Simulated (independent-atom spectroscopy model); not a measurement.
# Gd₂NiB₁₀: X-ray fluorescence

Material: Gd₂NiB₁₀, density 6.234 g/cm³ (from a DFT-relaxed cell). Calculated with the Sherman equation for a thick sample under monochromatic light: primary fluorescence only, ideal detector. Only a fixed set of main lines is modelled (Kα, Kβ; from Sc Lℓ, Lη, Lα, Lβ1-4,6,15, Lγ1-3; from Gd Mα and Mβ, which are rough), and Siegbahn partners within 80 eV are merged at their weighted mean. Lines under 1 keV or 0.3 % are left out.

Conditions: 20.216 keV photons, incidence 45°, take-off 45° from the surface.

| energy (keV) | assignment | relative intensity | depth (μm) |
| --- | --- | --- | --- |
| 1.185 | Gd Mα1,2 | 0.46 | 0.51 |
| 5.362 | Gd Lℓ | 3.2 | 4.5 |
| 6.050 | Gd Lη | 1.7 | 5.9 |
| 6.054 | Gd Lα1,2 | 100.0 | 5.9 |
| 6.687 | Gd Lβ4 | 19.0 | 7.2 |
| 6.713 | Gd Lβ1 | 78.5 | 7.3 |
| 6.832 | Gd Lβ3 | 28.3 | 7.6 |
| 6.867 | Gd Lβ6 | 1.3 | 7.6 |
| 7.102 | Gd Lβ2,15 | 23.6 | 8.2 |
| 7.472 | Ni Kα1,2 | 61.3 | 4.2 |
| 7.790 | Gd Lγ1 | 8.7 | 4.6 |
| 8.098 | Gd Lγ2,3 | 5.9 | 3.8 |
| 8.265 | Ni Kβ1,3 | 8.0 | 4.0 |

The depth is the 1/e sampling depth of each line in this geometry.

Q: How do the shares of the listed intensity compare with the atomic fractions?

A: Gd: 79.6 % of the intensity, 15.4 % of the atoms; Ni: 20.4 % of the intensity, 7.7 % of the atoms. Excitation, fluorescence yield and absorption in the matrix differ from line to line. No peak is listed for B (not excited, outside the range or under the cut).
